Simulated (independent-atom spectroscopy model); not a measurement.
Simulated: specular X-ray reflectivity by Parratt recursion with Névot-Croce roughness and Henke factors; no beam divergence or background; θ is the grazing angle of incidence, not 2θ. Photon energy 8047.8 eV (λ = 1.5406 Å).

Q: A film of Sn lies on Si (density 2.33 g/cm³, roughness 0.57 nm). What thickness, density and surface roughness give this curve?

```
θ (°)  log₁₀ R
  0.1    -0.03
 0.15    -0.05
  0.2    -0.07
 0.25    -0.11
  0.3    -0.17
 0.35    -0.32
  0.4    -0.72
 0.45    -1.68
  0.5    -1.78
 0.55    -1.58
  0.6    -1.79
 0.65    -2.37
  0.7    -3.47
 0.75    -2.78
  0.8    -2.54
 0.85    -2.65
  0.9    -3.07
 0.95    -4.15
    1    -4.07
 1.05    -3.45
  1.1    -3.38
 1.15    -3.58
  1.2    -4.13
 1.25    -5.56
  1.3    -4.53
 1.35    -4.16
  1.4    -4.16
 1.45    -4.42
  1.5    -4.95
 1.55    -5.47
  1.6    -5.06
 1.65    -4.86
  1.7    -4.92
 1.75    -5.16
  1.8    -5.55
 1.85    -5.76
  1.9    -5.62
 1.95    -5.55
    2    -5.63
 2.05    -5.84
```

A: The curve was made with thickness 14.7 nm, density 7.15 g/cm³ and roughness 0.93 nm. In a fit the fringe spacing fixes the thickness, the fringe contrast, and the critical angle where the film's is the higher one, the density, and the decay at high angle the roughness. Three successive clear minima on this grid, from 1.25° to 1.85°, give λ/(2Δsin θ) ≈ 15 nm without a refraction correction.
